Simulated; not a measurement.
Relaxed-ion elastic tensor of Mn (fcc (Cu type), Fm-3m) in GPa (Voigt order), PBEsol in a plane-wave PAW code; density 8.81 g/cm³, 10.36 Å³ per atom.

```
425  252  252  0.0  0.0  0.0
252  425  252  0.0  0.0  0.0
252  252  425  0.0  0.0  0.0
0.0  0.0  0.0  191  0.0  0.0
0.0  0.0  0.0  0.0  191  0.0
0.0  0.0  0.0  0.0  0.0  191
```

**Question.** Is the crystal mechanically stable?

**Answer.** Yes: the smallest eigenvalue of C is 174 GPa.

**Question.** Work out the Voigt, Reuss and Hill averages.

**Answer.** K_V = 309, K_R = 309, K_H = 309; G_V = 150, G_R = 129, G_H = 139 GPa.

**Question.** Give Young's modulus, Poisson's ratio, Pugh's ratio and the universal anisotropy index.

**Answer.** E = 9KG/(3K + G) = 364 GPa; ν = 0.30; K/G = 2.22 (ductile by the Pugh limit of 1.75); A_U = 5G_V/G_R + K_V/K_R − 6 = 0.79.

**Question.** Estimate the sound speeds and the Debye temperature.

**Answer.** v_l = √((K + 4G/3)/ρ) = 7500 m/s, v_t = √(G/ρ) = 3980 m/s, mean 4450 m/s; Θ = (h/k)(3n/4πV)^(1/3) v_m = 607 K.

**Question.** Give the Zener ratio and Young's modulus along [100], [110] and [111].

**Answer.** A = 2C44/(C11 − C12) = 2.20; 1/E = S11 − 2(S11 − S12 − S44/2)Γ with Γ = 0, 1/4, 1/3 gives 238, 381, 476 GPa.

**Question.** Solve the Christoffel equation for the three sound speeds along [100], [110], [111].

**Answer.** Eigenvalues of C_ijkl n_j n_l equal ρv². In km/s, slowest first: [100] 4.66, 4.66, 6.95; [110] 3.14, 4.66, 7.75; [111] 3.72, 3.72, 8.01.

This is a known high-temperature phase of the composition, computed here at zero pressure and temperature. The PBEsol relaxation kept the symmetry of its start; whether a distortion lowers the energy is not shown. The workflow began spin-polarised and lost its moments. As this level gives no gap, shear constants depend on the k-mesh and smearing (Fermi–Dirac, 0.1 eV here). On the denser mesh and wider smearing of the elastic run this cell carries a stress of 0.4 GPa.

Potentials: the later of the program's two PAW sets.
